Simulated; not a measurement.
V$_{2}$O$_{5}$:
Space group C2/m (No. 12); a = 11.0142 Å, b = 2.8661 Å, c = 5.2466 Å, α = 90.00°, β = 94.36°, γ = 90.00°

```tsv
atom	site	symmetry	x	y	z
V	4i	m	0.1429	0.0000	0.3629
O	2c	2/m	0.5000	0.5000	0.5000
O	4i	m	0.1179	0.5000	0.1647
O	4i	m	0.3090	0.0000	0.3698
```
(The calculation used a cell of 7 atoms; values per cell refer to that cell.)

Relaxed at zero pressure with DFT-r²SCAN+D4 with PAW potentials.

**Question.** The volume is lowered by 6 % and shape and atoms relax at that volume. What pressure results, and how do the axes share the change?

**Answer.** 2.3 GPa; a 0.2 %, b -0.6 %, c -5.3 %; the energy rises by 4 meV/atom.

**Question.** The gap sampled on the k-mesh is 1.66 eV before. And after?

**Answer.** 1.64 eV.

**Question.** Give the new structure.

**Answer.** 
Space group C2/m (No. 12); a = 11.034 Å, b = 2.848 Å, c = 4.968 Å, α = γ = 90.00°, β = 96.14°

| atom | site | symmetry | x | y | z |
|---|---|---|---|---|---|
| V | 4i | m | 0.1410 | 0.0000 | 0.3574 |
| O | 2c | 2/m | 0.5000 | 0.5000 | 0.5000 |
| O | 4i | m | 0.1135 | 0.5000 | 0.1463 |
| O | 4i | m | 0.3072 | 0.0000 | 0.3619 |

The phase is kept; no other phase was compared at this pressure.

The workflow started from a Materials Project entry (that database holds measured and hypothetical structures alike); the Crystallography Open Database copy checked does not list it. COD files the formula under space group No. 31, 59, so this cell is another polymorph or a model. Whether it is the stable phase at ambient conditions was not checked. The r²SCAN+D4 relaxation kept the symmetry of its start; its stability against distortions is not shown here. The run is not spin-polarised. No Hubbard U is applied.

Potentials: the later of the program's two PAW sets.
